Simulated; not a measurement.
Values for one crystal, relaxed and computed with DFT-PBE with PAW potentials; other levels are named.

```yaml
volume_per_atom: 9.04 Å³
band_gap: 0.51 eV (indirect)
smallest_direct_gap_on_the_standard_path: 1.17 eV
Gap with spin–orbit coupling: 0.50 eV
Bulk modulus (Birch–Murnaghan fit): 229 GPa
Hole effective mass, band 1 of 2 at the edge: 0.65 along x, 2.0 along z (mₑ)
Hole effective mass, band 2 of 2 at the edge: 0.22 along x, 2.0 along z (mₑ)
```

Problem. Which compound is it?
A) Si3N4, P6_3/m (Si on 6h, N on 2d, N on 6h)
B) SiC3, P-4m2 (C on 1a, C on 2g, Si on 1c)
C) GeBCN, R3m (B on 3a, N on 3a, Ge on 3a, C on 3a)
D) CdSiN2, R-3m (Cd on 3a, Si on 3b, N on 6c)

Solution. C, GeBCN, R3m (B on 3a, N on 3a, Ge on 3a, C on 3a)

The start of the workflow was typed in or built on a structure type; neither database checked (COD, Materials Project) lists it. Its standing as an ambient phase is unchecked. The PBE relaxation kept the symmetry of its start; whether a distortion lowers the energy is not shown. Its formation energy is positive at this level, so the cell may be metastable or incomplete. Scalar-relativistic: spin–orbit coupling is off unless named, which matters more the heavier the elements.

Potentials: the earlier of the program's two PAW sets.
